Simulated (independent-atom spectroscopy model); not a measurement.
**Ta₆S: microprobe k-ratios**

Material: Ta₆S, density 15.36 g/cm³ (from a cell in the Crystallography Open Database). k-ratios are calculated against notional pure-element standards by Monte Carlo with 8000 tracks; absorption is included, secondary fluorescence is not, and H to Be give no line.

Input settings:

```yaml
task: "epma"
elements: ["Ta", "S"]
counts: [6, 1]
density: 15.36   # g/cm^3
beam_energy: 15.0   # keV
take_off_angle: 40   # deg
```

Beam 15 keV at normal incidence, take-off angle 40°.

```csv
line,mass share (%),k-ratio,k / mass fraction,escaping fraction,mean depth (nm)
Ta Lα,97.1,0.960,0.99,0.97,72
S Kα,2.9,0.0213,0.74,0.50,120
```

Run: 0.59 s of CPU time on 1 thread of Intel(R) Xeon(R) Processor @ 2.60GHz (shared host), peak memory 0.87 GiB. The time includes the standards where they had not yet been cached.
